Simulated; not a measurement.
The relaxed structure here is a generated cell of Al: the first start was made by placing the elements on the sites of a structure type, and the end was not matched to a known phase here, so it may be hypothetical. Known forms of Al include space group No. 225.

The end point of a relaxation of Al. Space group P6₃/mmc (No. 194), AFLOW prototype A_hP4_194_ac (A3', as in La). Computed with r2SCAN (plane waves to 500 eV, PAW, scalar-relativistic).

```cif
data_Al4
_chemical_formula_sum 'Al4'
_space_group_name_H-M_alt 'P63/mmc'
_space_group_IT_number 194
_space_group_name_Hall '-P 6c 2c'
_cell_length_a 2.82126
_cell_length_b 2.82126
_cell_length_c 9.25754
_cell_angle_alpha 90.000
_cell_angle_beta 90.000
_cell_angle_gamma 120.000
loop_
_atom_site_label
_atom_site_type_symbol
_atom_site_symmetry_multiplicity
_atom_site_Wyckoff_symbol
_atom_site_fract_x
_atom_site_fract_y
_atom_site_fract_z
_atom_site_occupancy
Al1 Al 2 a 0.00000 0.00000 0.00000 1
Al2 Al 2 c 0.33333 0.66667 0.25000 1
```

For Al, the volume per atom is 15.95 Å³, the band gap is no gap (metallic) and the density of states at the Fermi level is about 0.38 states/eV/atom (0.05 eV Fermi–Dirac broadening, 19×19×5 k-mesh). The shortest distances comes out as Al–Al 2.82 Å and the k-mesh comes out as 19×19×5.

No spin polarisation in the result.

The run could not lose the symmetry of its start; a randomly shaken copy of 8 atoms returns to this structure.

All atoms sit on sites fixed by symmetry, so only the cell could relax.
